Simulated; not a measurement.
Ca$_{3}$PN:
```
CELL_PARAMETERS angstrom
      4.69929     0.00000     0.00000
      0.00000     4.69929     0.00000
      0.00000     0.00000     4.69929
ATOMIC_POSITIONS crystal
  Ca 0.50000 0.00000 0.50000
  Ca 0.00000 0.50000 0.50000
  Ca 0.50000 0.50000 0.00000
  P  0.00000 0.00000 0.00000
  N  0.50000 0.50000 0.50000
```

Relaxed with r²SCAN. Special points in fractions of this cell's reciprocal vectors: Γ (0.000, 0.000, 0.000); X (0.000, 0.500, 0.000); M (0.500, 0.500, 0.000); R (0.500, 0.500, 0.500).

Task: List the band energies nearest the valence-band maximum at these points for the unnamed program at the r²SCAN level (PAW).

Result: In eV from the valence-band maximum; about four levels below and three above (degenerate sets whole), none deeper than 8.9 eV; points with the same levels are listed once.

```tsv
k	below	above
Γ	-1.28 -1.28 -1.28 0.00 0.00 0.00	1.14 1.14 2.10
X	-1.24 -1.24 -0.95 -0.95	2.27 2.80 3.02
M	-1.54 -1.54 -1.41 -1.23	3.34 3.60 3.60
R	-2.72 -2.72 -2.72 -1.81 -1.81 -1.81	2.92 2.92 2.92
```

Space group Pm-3m (anti-perovskite). The first step of the workflow began from a Materials Project structure, measured or hypothetical; the Crystallography Open Database files this formula in space group No. 221, but the cells were not matched. Whether it is the stable phase at ambient conditions was not checked. The r²SCAN relaxation kept the symmetry of its start; whether a distortion lowers the energy is not shown.

Potentials: the later of the program's two PAW sets.
